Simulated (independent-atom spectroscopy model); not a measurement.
**X-ray fluorescence of AlFe**

Material: AlFe, density 5.581 g/cm³ (from a cell in the Crystallography Open Database). Simulated primary fluorescence of a thick homogeneous sample (Sherman equation, xraylib cascade cross sections); no secondary enhancement or detector response. Only a fixed set of main lines is modelled (Kα, Kβ; from Sc Lℓ, Lη, Lα, Lβ1-4,6,15, Lγ1-3; from Gd Mα and Mβ, which are rough), and Siegbahn partners within 80 eV are merged at their weighted mean. Lines under 1 keV or 0.3 % are left out.

Conditions: 15 keV photons, incidence 30°, take-off 60° from the surface.

```
energy (keV)  assignment  relative intensity  depth (μm)
       6.400    Fe Kα1,2               100.0          10
       7.058    Fe Kβ1,3                15.4          12
```

The depth is the 1/e sampling depth of each line in this geometry.

No peak is listed for Al: its lines are not excited, lie outside the range or fall under the cut.
